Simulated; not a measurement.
BeTe (zinc blende, F-43m) under volume change, DFT-r²SCAN with PAW potentials, scaled uniformly.

```json
[
 {"V (Å³/atom)": "20.591", "E − E(relaxed) (meV/atom)": "39.6", "P (GPa)": "6.73", "gap on the k-mesh (eV)": "2.17"},
 {"V (Å³/atom)": "21.270", "E − E(relaxed) (meV/atom)": "16.7", "P (GPa)": "4.15", "gap on the k-mesh (eV)": "2.26"},
 {"V (Å³/atom)": "21.949", "E − E(relaxed) (meV/atom)": "4.0", "P (GPa)": "1.92", "gap on the k-mesh (eV)": "2.33"},
 {"V (Å³/atom)": "22.628", "E − E(relaxed) (meV/atom)": "0.0", "P (GPa)": "0.01", "gap on the k-mesh (eV)": "2.41"},
 {"V (Å³/atom)": "23.306", "E − E(relaxed) (meV/atom)": "3.6", "P (GPa)": "-1.65", "gap on the k-mesh (eV)": "2.47"},
 {"V (Å³/atom)": "23.985", "E − E(relaxed) (meV/atom)": "13.6", "P (GPa)": "-3.07", "gap on the k-mesh (eV)": "2.53"},
 {"V (Å³/atom)": "24.664", "E − E(relaxed) (meV/atom)": "29.3", "P (GPa)": "-4.30", "gap on the k-mesh (eV)": "2.59"}
]
```

Question: What does a third-order Birch–Murnaghan fit give for V₀, B₀ and B′?

Answer: V₀ = 22.63 Å³/atom, B₀ = 59.2 GPa, B′ = 3.9.

Question: How does the gap respond to pressure near equilibrium?

Answer: dE_g/d ln V ≈ 2.3 eV, so dE_g/dP = −(dE_g/d ln V)/B₀ ≈ -39 meV/GPa (for the gap sampled on this mesh).

The r²SCAN relaxation kept the symmetry of its start. Spin–orbit coupling is left out wherever it is not named.

Potentials: the earlier of the program's two PAW sets. The files were generated under PBE; for other functionals the program regenerates the frozen cores, and for LDA and PBEsol the local potential too.
